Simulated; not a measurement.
Simulated powder pattern, Cu Kα, λ = 1.54184 Å (kinematic, ideal powder, no thermal factors, no anomalous dispersion; the 30 strongest lines at most, above 1 %, up to 2θ = 90°):

```csv
2θ (°),d (Å),I/Imax (%)
27.86,3.202,100
32.28,2.773,40
46.30,1.961,44
54.90,1.672,44
57.56,1.601,11
67.55,1.387,6.8
74.58,1.272,18
76.86,1.240,14
85.83,1.132,15
```

The pattern belongs to a structure relaxed with PBEsol in a plane-wave PAW code.

### Question
Pick the material that matches.
A. MoN, P6_3mc (Mo on 6c, Mo on 2a, N on 6c, N on 2b)
B. LaN, zinc blende
C. Mo2N, anti-anatase
D. Ti2AlN, P6_3/mmc (Ti on 4f, Al on 2d, N on 2a)

### Answer
B, LaN, zinc blende

### Question
Give the lattice parameters.

### Answer
a = 5.547 Å.

Space group F-43m (zinc blende). The start of the workflow was typed in or built on a structure type; neither database checked (COD, Materials Project) lists it. COD files the formula under space group No. 225, so this cell is another polymorph or a model. Whether it is the stable phase at ambient conditions was not checked. Symmetry was held in the PBEsol relaxation; phonons on a q-mesh show no instability. Scalar-relativistic: spin–orbit coupling is off unless named, which matters more the heavier the elements.

Potentials: the earlier of the program's two PAW sets. The files were generated under PBE; for other functionals the program regenerates the frozen cores, and for LDA and PBEsol the local potential too.
